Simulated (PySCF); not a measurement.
# H2BI (SMILES BI): values from several kinds of calculation

**Molecular properties.** Dipole moment: 0.42 D (B3LYP/def2-TZVPD, PySCF) [1]. Dipole moment: 0.55 D (CAM-B3LYP/def2-TZVPD, PySCF) [1]. Highest occupied level: -7.34 eV (B3LYP/def2-TZVPD, PySCF) [1]. Highest occupied level: -8.83 eV (CAM-B3LYP/def2-TZVPD, PySCF) [1]. Mean static polarisability: 51.3 bohr³ (B3LYP/def2-TZVPD, PySCF) [1]. Mean static polarisability: 50.3 bohr³ (CAM-B3LYP/def2-TZVPD, PySCF) [1]. Orbital gap: 4.93 eV (B3LYP/def2-TZVPD, PySCF) [1]. Orbital gap: 7.70 eV (CAM-B3LYP/def2-TZVPD, PySCF) [1].

[1] gas phase, geometry B3LYP-D3(BJ)/def2-TZVP.

Read each number with its level of theory.
